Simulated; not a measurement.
AlTlF4 in space group P4/mmm (No. 123; Al on 1a, Tl on 1d, F on 2g, F on 2f) at seven volumes, DFT-PBE with PAW potentials, shape and atoms relaxed at each. One row is withheld.

```tsv
V (Å³/atom)	P (GPa)	gap on the k-mesh (eV)
13.495	6.50	4.28
13.940	3.91	4.30
14.385	1.78	4.30
14.830	0.00	4.28
15.275	?	?
15.720	-2.70	4.19
16.165	-3.73	4.12
```

Task: Fit the shown pressures and predict the withheld one.

Result: P = (3/2)B₀(x^(7/2) − x^(5/2))[1 + (3/4)(B′ − 4)(x − 1)] with x = (V₀/V)^(2/3). Least squares on the six rows gives V₀ = 14.830 Å³/atom, B₀ = 54.0 GPa, B′ = 5.16. At V = 15.275, x = 0.9805 and P = -1.48 GPa. The run itself gave -1.48 GPa.

Task: Do the same for the gap.

Result: A parabola in y = ln(V/V₀) gives E_g = 4.28 + (-1.0)y + (-10)y² eV; at y = 0.0296 that is 4.24 eV. The run gave 4.25 eV.

The workflow started from a Materials Project entry (that database holds measured and hypothetical structures alike); the Crystallography Open Database files this formula in space group No. 123, but the cells were not matched. Its standing as an ambient phase is unchecked. Symmetry was held in the PBE relaxation; whether a distortion lowers the energy is not shown. The crystal is ionic: sheets of corner-sharing AlF₆ octahedra with Tl⁺ ions between them. No dispersion correction was used. Scalar-relativistic: spin–orbit coupling is off unless named, which matters more the heavier the elements.

Potentials: the later of the program's two PAW sets.
